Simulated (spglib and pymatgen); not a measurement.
# ZnS: a form to analyse

This cell was written in a non-standard basis with a shifted origin.

```xyz
28
Lattice="1.9043 3.2984 0.0000 -3.8087 0.0000 0.0000 5.7130 -3.2984 43.5887" Properties=species:S:1:pos:R:3 pbc="T T T"
S      2.0796     1.6013    22.3828
S     -1.7291    -0.5977    13.0417
S      3.9839     0.5018    34.8404
S      2.0796     1.6013    16.1540
S      2.0796    -0.5977    28.6072
S     -1.7291     1.6013     3.6963
S      2.0796     1.6013     9.9251
S      3.9839    -1.6971    31.7195
S      2.0796    -0.5977    19.2705
S      5.8883    -0.5977    41.0605
S      3.9839     0.5018    25.4950
S      0.1753     0.5018     0.5841
S      3.9839    -1.6971    37.9483
S      0.1753     2.7007     6.8129
Zn     5.8883    -0.5977    38.7242
Zn    -1.7291    -0.5977    10.7054
Zn     3.9839    -1.6971    35.6163
Zn     2.0796    -0.5977    16.9342
Zn     0.1753     2.7007     4.4766
Zn     2.0796     1.6013    13.8220
Zn     2.0796     1.6013     7.5931
Zn    -1.7291     1.6013     1.3643
Zn     3.9839     0.5018    23.1630
Zn     3.9839     0.5018    32.4997
Zn     2.0796    -2.7966    41.8407
Zn     2.0796    -0.5977    26.2752
Zn     2.0796     1.6013    20.0508
Zn     3.9839    -1.6971    29.3831
```

Question: Reduce this cell to its standard setting and name the space group.

Answer: Trigonal, point group 3m, Pearson symbol hP28; the primitive cell holds 28 atoms. Sites, in one of the equivalent choices of origin:

Space group P3m1 (No. 156); a = 3.809 Å, b = 3.809 Å, c = 43.589 Å, α = 90.00°, β = 90.00°, γ = 120.00°

| atom | site | symmetry | x | y | z |
|---|---|---|---|---|---|
| Zn | 1a | 3m. | 0.0000 | 0.0000 | 0.1429 |
| Zn | 1b | 3m. | 0.3333 | 0.6667 | 0.2142 |
| Zn | 1c | 3m. | 0.6667 | 0.3333 | 0.0715 |
| Zn | 1a | 3m. | 0.0000 | 0.0000 | 0.7857 |
| Zn | 1b | 3m. | 0.3333 | 0.6667 | 0.7143 |
| Zn | 1a | 3m. | 0.0000 | 0.0000 | 0.6428 |
| Zn | 1b | 3m. | 0.3333 | 0.6667 | 0.3572 |
| Zn | 1b | 3m. | 0.3333 | 0.6667 | 0.0001 |
| Zn | 1a | 3m. | 0.0000 | 0.0000 | 0.4285 |
| Zn | 1a | 3m. | 0.0000 | 0.0000 | 0.9286 |
| Zn | 1c | 3m. | 0.6667 | 0.3333 | 0.2857 |
| Zn | 1c | 3m. | 0.6667 | 0.3333 | 0.5000 |
| Zn | 1b | 3m. | 0.3333 | 0.6667 | 0.5714 |
| Zn | 1b | 3m. | 0.3333 | 0.6667 | 0.8572 |
| S | 1b | 3m. | 0.3333 | 0.6667 | 0.7678 |
| S | 1a | 3m. | 0.0000 | 0.0000 | 0.9822 |
| S | 1a | 3m. | 0.0000 | 0.0000 | 0.1964 |
| S | 1c | 3m. | 0.6667 | 0.3333 | 0.3394 |
| S | 1a | 3m. | 0.0000 | 0.0000 | 0.6964 |
| S | 1b | 3m. | 0.3333 | 0.6667 | 0.4107 |
| S | 1b | 3m. | 0.3333 | 0.6667 | 0.9107 |
| S | 1b | 3m. | 0.3333 | 0.6667 | 0.2678 |
| S | 1c | 3m. | 0.6667 | 0.3333 | 0.5535 |
| S | 1a | 3m. | 0.0000 | 0.0000 | 0.8393 |
| S | 1b | 3m. | 0.3333 | 0.6667 | 0.0536 |
| S | 1a | 3m. | 0.0000 | 0.0000 | 0.4821 |
| S | 1b | 3m. | 0.3333 | 0.6667 | 0.6249 |
| S | 1c | 3m. | 0.6667 | 0.3333 | 0.1250 |

The structure is the DFT-relaxed one (GGA, GGA+U or r2SCAN) of Materials Project entry mp-556815. Worked out with spglib and pymatgen to 0.01 Å.
